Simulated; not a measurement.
SnO2 (rutile, P4_2/mnm) under volume change, PBEsol in a plane-wave PAW code, shape and atoms relaxed at each volume.

| V (Å³/atom) | E − E(relaxed) (meV/atom) | P (GPa) | gap on the k-mesh (eV) |
|---|---|---|---|
| 11.075 | 69.7 | 22.39 | 1.98 |
| 11.440 | 29.0 | 13.56 | 1.59 |
| 11.805 | 6.8 | 6.16 | 1.24 |
| 12.171 | 0.0 | 0.00 | 0.92 |
| 12.536 | 6.0 | -5.09 | 0.64 |
| 12.901 | 22.4 | -9.21 | 0.40 |
| 13.266 | 47.3 | -12.49 | 0.20 |

Task: What does a third-order Birch–Murnaghan fit give for V₀, B₀ and B′?

Result: V₀ = 12.17 Å³/atom, B₀ = 184 GPa, B′ = 5.4.

Task: How does the gap respond to pressure near equilibrium?

Result: dE_g/d ln V ≈ -9.8 eV, so dE_g/dP = −(dE_g/d ln V)/B₀ ≈ 53 meV/GPa (for the gap sampled on this mesh).

The PBEsol relaxation kept the symmetry of its start. Scalar-relativistic: spin–orbit coupling is off unless named, which matters more the heavier the elements.

Potentials: the earlier of the program's two PAW sets. The files were generated under PBE; for other functionals the program regenerates the frozen cores, and for LDA and PBEsol the local potential too.
